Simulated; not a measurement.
## Settings and field gradients in MoS2 with Si replacing Mo

Cell: a supercell of MoS2 (space group P6_3/mmc) built from an entry of the Crystallography Open Database (COD), with all atoms left at the host's positions.

Space group P-6m2 (No. 187); a = 9.5070, c = 12.3240 Å, γ = 120.00°.

```
site  Wyckoff  site symmetry       x       y       z
  Si       1a           -6m2  0.0000  0.0000  0.0000
 Mo2       6l            m..  0.0000  0.3333  0.0000
 Mo6       1c           -6m2  0.3333  0.6667  0.0000
 Mo8       1e           -6m2  0.6667  0.3333  0.0000
Mo10       3k            mm2  0.1111  0.8889  0.5000
Mo12       3k            mm2  0.1111  0.5556  0.5000
Mo14       3k            mm2  0.4444  0.2222  0.5000
 S19       2g            3m.  0.0000  0.0000  0.3730
 S20      12o              1  0.0000  0.3333  0.3730
 S24       2h            3m.  0.3333  0.6667  0.3730
 S26       2i            3m.  0.6667  0.3333  0.3730
 S28       6n            .m.  0.1111  0.8889  0.8730
 S30       6n            .m.  0.1111  0.5556  0.8730
 S32       6n            .m.  0.4444  0.2222  0.8730
```

One atom of each set is listed.

Reference run. Method: Kohn–Sham DFT, PBE, plane waves and PAW, scalar-relativistic, 420 eV cutoff, Γ-centred 3×3×2 k-points, Fermi–Dirac smearing 0.01 eV.

It gives V_zz (10²¹ V/m²) Si -1.53 (η 0.00), Mo2 -9.40 (η 0.21), S32 -5.41 (η 0.08), among others. Each of these runs changes the input as listed (caps on SCF iterations aside):

A. hamiltonian.xc: pbe → pbesol; scf.occupations.width: 0.01 → not typed; scf.occupations.method: fermi_dirac → tetrahedron; scf.occupations.method: tetrahedron → methfessel_paxton; scf.occupations.width: not typed → 0.05
B. hamiltonian.pseudopotentials: {kind: paw} → {kind: nc}

**Question.** Which of these changes matter for the gradients?

**Answer.** 

```json
{"run": "A", "Si V_zz (η)": "-1.54 (0.00)", "Mo2 V_zz (η)": "-9.28 (0.21)", "S32 V_zz (η)": "-5.41 (0.08)", "largest change of a gradient tensor, all atoms": "0.13", "note": "converged; another functional"}
{"run": "B", "Si V_zz (η)": "–", "Mo2 V_zz (η)": "–", "S32 V_zz (η)": "–", "largest change of a gradient tensor, all atoms": "–", "note": "refused: output.efg without hamiltonian.pseudopotentials.kind: paw|paw_fr|all_electron or hamiltonian.pseudopotentials.kind: all_electron — the all-electron EFG reconstruction …"}
```

Run A moves a gradient tensor by up to 0.13, on Mo6 (V_zz from -7.12 to -6.99); against its own size the tensor moves most on S28 among sites above 0.3 (by 0.08, V_zz from -3.51 to -3.50).

Run A changes hamiltonian.xc, scf.occupations together, so the table can't tell their shares apart.

On the reference run: The run isn't spin-polarised, and a state with spin may lie lower. The defect repeats with the cell of 54 atoms, so it feels its images: sites between two images don't show the values beside a lone defect, and zeros or small values of η there can come from the images' arrangement. Mo and S carry a gradient in the pure host already, so the values there aren't the defect's effect alone. The defect cell has no gap above 0.1 eV on its mesh, so the values can hang on the smearing and the k-mesh. Without spin–orbit coupling (the program notes it for Mo) the gradients can shift by some per cent, and by up to a factor of two, as the program warns. The neighbours have not yet relaxed around the defect (largest force 0.97 eV/Å), so a real crystal will differ.
